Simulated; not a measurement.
For a tunnel junction or a leaky gate film, the slowest evanescent state at the electrodes' Fermi level sets the resistance.

The reference row is MgO. The Fermi level is put at mid-gap. Of the planes computed for each crystal, the one with the slowest decay is listed. Wanted: the thickness for 6 decades of attenuation, and how many decades a 1.5 nm film gains over the reference.

Where the numbers come from: plane, in the cell as filed, gap, decay constant k, slowest state: r²SCAN, complex band structure, on cells taken as filed or relaxed beforehand.

Not checked to be the ambient phase: NaH3SO5 (Cc, mS40); Zn2SiH2O5 (Imm2, oI40); Li2ZrO3 (C2/c, mS24); ZnWO4 (P2/c, mP12). Cells under pressure at the level used (negative: too large): NaH3SO5 (Cc, mS40) −3 GPa, Zn2SiH2O5 (Imm2, oI40) −3 GPa, ZnWO4 (P2/c, mP12) −2 GPa. Spin–orbit coupling is left out unless named; it moves the gap of Li2ZrO3 (C2/c, mS24) by under 0.05 eV; no shift is given for ZnWO4 (P2/c, mP12).

| crystal | plane, in the cell as filed | gap on the mesh (eV) | k at mid-gap (1/Å) | planes computed | slowest state |
|---|---|---|---|---|---|
| NaH3SO5 (Cc, mS40) | (110) | 5.98 | 0.513 | 3 | at Γ |
| Zn2SiH2O5 (Imm2, oI40) | (010) | 3.76 | 0.339 | 2 | at Γ |
| MgO (rock salt), reference | (111) | 5.76 | 0.362 | 3 | at Γ |
| Li2ZrO3 (C2/c, mS24) | (010) | 4.46 | 0.424 | 3 | at Γ |
| ZnWO4 (P2/c, mP12) | (001) | 3.25 | 0.434 | 2 | off Γ |

Working rules: decades per nm = 2k × 10 Å/ln 10 = 8.686 k; thickness = 6/(decades per nm); extra decades of a 1.5 nm film = 1.5 × (row − reference).

Q: Compute decades per nm, thickness and decades beyond the reference for ZnWO4 (P2/c, mP12), showing the steps.

A: 
1. decades per nm: 8.686 × 0.434 = 3.770
2. thickness: 6/3.770 = 1.59 nm
3. decades beyond the reference: 1.5 × (3.770 − 3.144) = 0.9

Q: Which order results for decades per nm (highest first)?

A: The same steps for every row:

```tsv
crystal	decades per nm	thickness (nm)	decades beyond the reference
NaH3SO5 (Cc, mS40)	4.456	1.35	2.0
Zn2SiH2O5 (Imm2, oI40)	2.945	2.04	−0.3
MgO (rock salt), reference	3.144	1.91	0.0
Li2ZrO3 (C2/c, mS24)	3.683	1.63	0.8
ZnWO4 (P2/c, mP12)	3.770	1.59	0.9
```

By decades per nm (highest first): NaH3SO5 (Cc, mS40) (4.456 ± 0.27), ZnWO4 (P2/c, mP12) (3.770 ± 0.23) ≈ Li2ZrO3 (C2/c, mS24) (3.683 ± 0.22), MgO (3.144 ± 0.19) ≈ Zn2SiH2O5 (Imm2, oI40) (2.945 ± 0.18). The ± follows from allowances picked for this note (decay constant k 6 %), carried to first order and added in quadrature; ≈ joins neighbours closer than their two ± added in quadrature. On this figure 3 of 4 candidates do clearly better than the reference.

The gaps are the functional's own, as a rule smaller than measured ones, and k shrinks with them; planes not computed could decay more slowly; interface matching and symmetry filtering by the electrodes are not included. Where several phases of a formula are at hand, those over 0.1 eV/atom above the lowest were not drawn (by r²SCAN where it compared them, else by the largest value; a layered or molecular lowest phase counts only with a dispersion term); other phases could lie lower still. Crystals of Pb, Bi, Tl or Hg, those whose gap spin–orbit coupling moves by over 0.3 eV, and those of Te, I or Sb with no such test at hand were not drawn. Rows were sampled with a lean to familiar crystals, related or not, whatever their agreement with measurement; tables with many equal figures were not kept. Limits of the draw: gap over 1 eV, no layered crystals, primitive or conventional cells alone; no unfamiliar magnets, and cubic perovskites only if shown or known to be stable. As a rule kept out of such tables: 4f compounds, open-shell compounds run without a Hubbard term, cells found unstable in the tests at hand, cells close to a higher symmetry, and runs set to a pressure or over 12 % in volume from the crystal's fullest run.
